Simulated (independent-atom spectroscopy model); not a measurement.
# Ion backscattering of Sb₂AsS₂

Material: Sb₂AsS₂, density 5.286 g/cm³ (from a cell in the Crystallography Open Database). Simulated ion backscattering from a thin film (Rutherford cross sections with L'Ecuyer screening, mean atomic weights, no energy loss or resonances); ideal resolution, and atoms about as light as the ion give no peak.

Conditions: 1.5 MeV ⁴He ions, scattering angle 160°.

```csv
energy (keV),assignment,relative intensity,kinematic factor,cross section (b/sr)
922,S,9.7,0.6145,0.607
1219,As,21.0,0.8126,2.63
1320,Sb,100.0,0.8802,6.28
```

Problem. How do the shares of the listed intensity compare with the atomic fractions?

Solution. Sb: 76.5 % of the intensity, 40.0 % of the atoms; As: 16.1 % of the intensity, 20.0 % of the atoms; S: 7.4 % of the intensity, 40.0 % of the atoms. The Rutherford cross section grows roughly as Z².
